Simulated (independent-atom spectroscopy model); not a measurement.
Simulated: angle-resolved photoelectron peak ratio of a uniform film on a substrate, with effective attenuation lengths from TPP-2M inelastic mean free paths (nominal band gaps) corrected for elastic scattering by the single-scattering albedo, Dirac-Hartree-Slater cross sections, magic-angle geometry in the dipole approximation. Angles are from the surface normal. Film BaTiO₃ (5.44 g/cm³) on GaN (6.15 g/cm³), photon energy 5414.7 eV, peaks Ti 1s (film) and Ga 2s (substrate).

Attenuation lengths: 0.867 nm for the film peak in the film, 5.58 nm for the substrate peak in the film and 5.36 nm in the substrate.

Question: The model is R = R∞·[1 − exp(−d/(L_f cos θ))]/exp(−d/(L_s cos θ)), with L_f and L_s the lengths of the film and substrate peaks in the film, and R∞ = 0.2778 the ratio of the two bulk signals. How thick is the film?

```
emission angle (°)  film/substrate ratio
                 0                  2.39
                10                  2.47
                20                  2.74
                30                  3.33
                40                  4.61
                45                  5.82
                50                  7.90
                55                  11.8
```

Answer: d = 12 nm. At normal emission 1 − exp(−d/L_f) = 1.00 and exp(−d/L_s) = 0.116, which gives R ≈ 2.39.
